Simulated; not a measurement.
hypothetical WGe (rock salt)

```yaml
crystal:
  lattice:
    - [0.00000, 2.54883, 2.54883]
    - [2.54883, 0.00000, 2.54883]
    - [2.54883, 2.54883, 0.00000]
  atoms:
    - { symbol: Ge, position: [0.00000, 0.00000, 0.00000] }
    - { symbol: W, position: [0.50000, 0.50000, 0.50000] }
```

The slice is a {100} plane (indices of the conventional cell) through the point (0.500, 0.500, 0.500) (fractional), spanned by u = [100] and v = [0 1 -1] in vectors of this cell: u (3.60 Å) and v (3.60 Å, at 90° to u). It covers one period; positions are fractions (u, v).

The numbers are results of PBEsol (plane waves to 420 eV, PAW, scalar-relativistic), not measurements. k mesh 16×16×16. Near the nuclei the fields are pseudised (PAW); where an atom keeps semicore shells as valence, they peak there. Spin-orbit coupling is left out, though W is heavy. WGe is run without spin polarisation. WGe was placed on the rocksalt prototype; in this space group it isn't among the measured cells at hand, so it is a hypothetical phase, unless it forms under other conditions. WGe was relaxed with its symmetry unable to fall.

Three fields on this plane, each scaled to ten steps between its own extremes (0 low, 9 high; the total valence density on a logarithmic scale, the potential cut 8 eV below its top; x marks points blanked near nuclei; v = 0 in the bottom row):

Map A
```
|xxxxxxxx1013466643101xxxxxxx|
|xxxxxxxx1024677764201xxxxxxx|
|xxxxxxxx1135788875311xxxxxxx|
|xxxxxxx213689999986312xxxxxx|
|xxxxxx32368999999986323xxxxx|
|xxxxx3236899887889986323xxxx|
|xxxx2236898xxxxxxx8986322xxx|
|1111136898xxxxxxxxx898631111|
|000136898xxxxxxxxxxx89863100|
|01236898xxxxxxxxxxxxx8986321|
|2345899xxxxxxxxxxxxxxx998543|
|4467998xxxxxxxxxxxxxxx899764|
|5678998xxxxxxxxxxxxxxx899876|
|6678997xxxxxxxxxxxxxxx799876|
|5678998xxxxxxxxxxxxxxx899876|
|4467998xxxxxxxxxxxxxxx899764|
|2345899xxxxxxxxxxxxxxx998543|
|01236898xxxxxxxxxxxxx8986321|
|000136898xxxxxxxxxxx89863100|
|1111136898xxxxxxxxx898631111|
|xxxx2236898xxxxxxx8986322xxx|
|xxxxx3236899887889986323xxxx|
|xxxxxx32368999999986323xxxxx|
|xxxxxxx213689999986312xxxxxx|
|xxxxxxxx1135788875311xxxxxxx|
|xxxxxxxx1024677764201xxxxxxx|
|xxxxxxxx1013466643101xxxxxxx|
|xxxxxxxx1002456542001xxxxxxx|
```

Map B
```
|xxxxxxxx7421000001247xxxxxxx|
|xxxxxxxx7431100011347xxxxxxx|
|xxxxxxxx6432111112346xxxxxxx|
|xxxxxxx864332222233468xxxxxx|
|xxxxxx97654444444445679xxxxx|
|xxxxx9866555555555556689xxxx|
|xxxx8766666xxxxxxx6666678xxx|
|8776666667xxxxxxxxx766666677|
|444445567xxxxxxxxxxx76554444|
|22333456xxxxxxxxxxxxx6543332|
|1112345xxxxxxxxxxxxxxx543211|
|0011245xxxxxxxxxxxxxxx542110|
|0001245xxxxxxxxxxxxxxx542100|
|0001245xxxxxxxxxxxxxxx542100|
|0001245xxxxxxxxxxxxxxx542100|
|0011245xxxxxxxxxxxxxxx542110|
|1112345xxxxxxxxxxxxxxx543211|
|22333456xxxxxxxxxxxxx6543332|
|444445567xxxxxxxxxxx76554444|
|8776666667xxxxxxxxx766666677|
|xxxx8766666xxxxxxx6666678xxx|
|xxxxx9866555555555556689xxxx|
|xxxxxx97654444444445679xxxxx|
|xxxxxxx864332222233468xxxxxx|
|xxxxxxxx6432111112346xxxxxxx|
|xxxxxxxx7431100011347xxxxxxx|
|xxxxxxxx7421000001247xxxxxxx|
|xxxxxxxx8421000001248xxxxxxx|
```

Map C
```
|xxxxxxxx0047899987400xxxxxxx|
|xxxxxxxx0147899987410xxxxxxx|
|xxxxxxxx0256788876520xxxxxxx|
|xxxxxxx002466777664200xxxxxx|
|xxxxxx00034444444443000xxxxx|
|xxxxx0001222100012221000xxxx|
|xxxx0001110xxxxxxx0111000xxx|
|0000001100xxxxxxxxx001100000|
|001223210xxxxxxxxxxx01232210|
|44454420xxxxxxxxxxxxx0244544|
|7776642xxxxxxxxxxxxxxx246677|
|8887641xxxxxxxxxxxxxxx146788|
|9998740xxxxxxxxxxxxxxx047899|
|9998740xxxxxxxxxxxxxxx047899|
|9998740xxxxxxxxxxxxxxx047899|
|8887641xxxxxxxxxxxxxxx146788|
|7776642xxxxxxxxxxxxxxx246677|
|44454420xxxxxxxxxxxxx0244544|
|001223210xxxxxxxxxxx01232210|
|0000001100xxxxxxxxx001100000|
|xxxx0001110xxxxxxx0111000xxx|
|xxxxx0001222100012221000xxxx|
|xxxxxx00034444444443000xxxxx|
|xxxxxxx002466777664200xxxxxx|
|xxxxxxxx0256788876520xxxxxxx|
|xxxxxxxx0147899987410xxxxxxx|
|xxxxxxxx0047899987400xxxxxxx|
|xxxxxxxx0047899987400xxxxxxx|
```

**Question.** Assign the maps to these fields: electron localisation function (ELF); valence electron density; electrostatic potential energy of an electron, from the cell's mean.

**Answer.** A is the electron localisation function (ELF); B is the valence electron density; C is the electrostatic potential energy of an electron, from the cell's mean.
